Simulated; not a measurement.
An elastic tensor (GPa, Voigt order, standard axes) from PBEsol (plane waves, PAW):

```
 238  87.6  72.2   0.0   0.0   0.0
87.6   238  72.2   0.0   0.0   0.0
72.2  72.2   248   0.0   0.0   0.0
 0.0   0.0   0.0  74.9   0.0   0.0
 0.0   0.0   0.0   0.0  74.9   0.0
 0.0   0.0   0.0   0.0   0.0   117
```

Q: Which of these materials gives this?
(A) ZnCu2GeS4, I-42m (Zn on 2a, Cu on 4d, Ge on 2b, S on 8i)
(B) ZrGeS, P4/nmm (Zr on 2c, Ge on 2a, S on 2c)
(C) Mg2SeS, P-4m2 (Mg on 2g, Se on 1b, S on 1d)
(D) ZnGeP2, chalcopyrite

A: B, ZrGeS, P4/nmm (Zr on 2c, Ge on 2a, S on 2c)

The workflow started from a Materials Project entry (that database holds measured and hypothetical structures alike); the Crystallography Open Database files this formula in space group No. 129, but the cells were not matched. Its standing as an ambient phase is unchecked. The cell was relaxed with PBEsol under the symmetry of its start; whether a distortion lowers the energy is not shown. The run is not spin-polarised. As this level gives no gap, shear constants depend on the k-mesh and smearing (Fermi–Dirac, 0.1 eV here).

Potentials: the later of the program's two PAW sets.
